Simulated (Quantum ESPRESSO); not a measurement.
Field gradients of BaSrO4 from the PAW reconstruction of the field gradient on a scalar-relativistic PBE ground state (a modified build of Quantum ESPRESSO, JTH datasets), 22.5 Ha, k-mesh 6×6×4 through Γ:

```yaml
crystal:
  lattice:
    - [3.73269, 0.00000, 0.00000]
    - [0.00000, 3.73269, 0.00000]
    - [0.00000, 0.00000, 6.86897]
  atoms:
    - { symbol: Ba, position: [0.00000, 0.00000, 0.00000] }
    - { symbol: O, position: [0.00000, 0.00000, 0.39133] }
    - { symbol: O, position: [0.50000, 0.50000, 0.10929] }
    - { symbol: Sr, position: [0.50000, 0.50000, 0.50000] }
    - { symbol: O, position: [0.50000, 0.50000, 0.89071] }
    - { symbol: O, position: [0.00000, 0.00000, 0.60867] }
```
The cell was made here from a computed Materials Project entry: one of 2 Sr replaced by Ba, cell and atoms relaxed (PBE without dispersion, pw.x of Quantum ESPRESSO, symmetry kept). The parent is SrO2 in I4/mmm; whether this form has been observed was not checked. The swapped cell is a model, not a known phase. Stability against distortions was not tested.

Vzz is the sum of three terms, each taken along its main axis: the smooth valence density, the ions (nucleus and frozen core) with the augmentation charges of all other spheres, and the all-electron minus smooth density in the atom's own sphere. The split hangs on the datasets.  Cores are frozen. Against all-electron runs on small test molecules, this scheme's |Vzz| missed by −2 to +6 % on O. Ba, Sr had no test against all-electron runs. Spin–orbit coupling is left out, a limit on Ba.

| site | smooth valence density | ions and other spheres | own sphere | Vzz (a.u.) |
|---|---|---|---|---|
| Ba (atom 1) | 0.089 | -0.094 | ___ | ___ |
| O1 (atoms 2, 6) | 0.257 | 0.456 | ___ | ___ |
| O2 (atoms 3, 5) | 0.374 | 0.359 | ___ | ___ |
| Sr (atom 4) | 0.041 | -0.046 | ___ | ___ |

### Question
Some entries are withheld; supply them.

### Answer

- Ba (atom 1), own sphere: 0.165
- Ba (atom 1), Vzz (a.u.): 0.160
- O1 (atoms 2, 6), own sphere: 2.270
- O1 (atoms 2, 6), Vzz (a.u.): 2.984
- O2 (atoms 3, 5), own sphere: 2.360
- O2 (atoms 3, 5), Vzz (a.u.): 3.094
- Sr (atom 4), own sphere: -0.047
- Sr (atom 4), Vzz (a.u.): -0.052
